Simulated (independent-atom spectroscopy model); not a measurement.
# Angle-resolved photoemission from 13 nm Pd on MgO

Calculated: angle-resolved photoelectron peak ratio of a uniform film on a substrate, with effective attenuation lengths from TPP-2M inelastic mean free paths (nominal band gaps) corrected for elastic scattering by the single-scattering albedo, Dirac-Hartree-Slater cross sections, magic-angle geometry in the dipole approximation. Angles are from the surface normal. Film Pd (10.85 g/cm³) on MgO (3.58 g/cm³), photon energy 9251.7 eV, peaks Pd 2p3/2 (film) and Mg 1s (substrate).

Attenuation lengths: 5.46 nm for the film peak in the film, 6.95 nm for the substrate peak in the film and 12.8 nm in the substrate.

The ratio is R = R∞·[1 − exp(−d/(L_f cos θ))]/exp(−d/(L_s cos θ)), with L_f and L_s the first two lengths and R∞ = 4.168 the ratio of the bulk signals, which holds the third.

```
emission angle (°)  film/substrate ratio
                 0                  24.6
                10                  25.4
                20                  28.1
                30                  33.9
                40                  45.8
                45                  56.8
                50                  74.7
                55                   107
```
